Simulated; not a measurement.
CaF₂ (fluorite)

```xyz
3
Lattice="0.0000 2.7555 2.7555 2.7555 0.0000 2.7555 2.7555 2.7555 0.0000" Properties=species:S:1:pos:R:3 pbc="T T T"
Ca     0.0000     0.0000     0.0000
F      4.1332     4.1332     4.1332
F      1.3777     1.3777     1.3777
```

These are PBE (plane waves to 420 eV, PAW, scalar-relativistic) values and carry that method's errors. DFPT wavenumbers on a 8×8×8 k mesh, in cm⁻¹; i marks imaginary ones, q is in fractions of the reciprocal vectors of the cell shown, and the three acoustic modes at Γ are left out. The non-analytic (LO-TO) term is not included, so polar modes at Γ have their transverse values. CaF2 was relaxed with its symmetry unable to fall. The relaxation of CaF2 began in Pca2_1 and ended in this group.

Q: Is the structure dynamically stable at Γ?

A: No imaginary mode at Γ; other wave vectors were not tested.

Q: Predict the phonon wavenumbers at Γ.

A: 
```csv
q,wavenumbers (cm⁻¹)
Γ,"228 (×3), 306 (×3)"
```
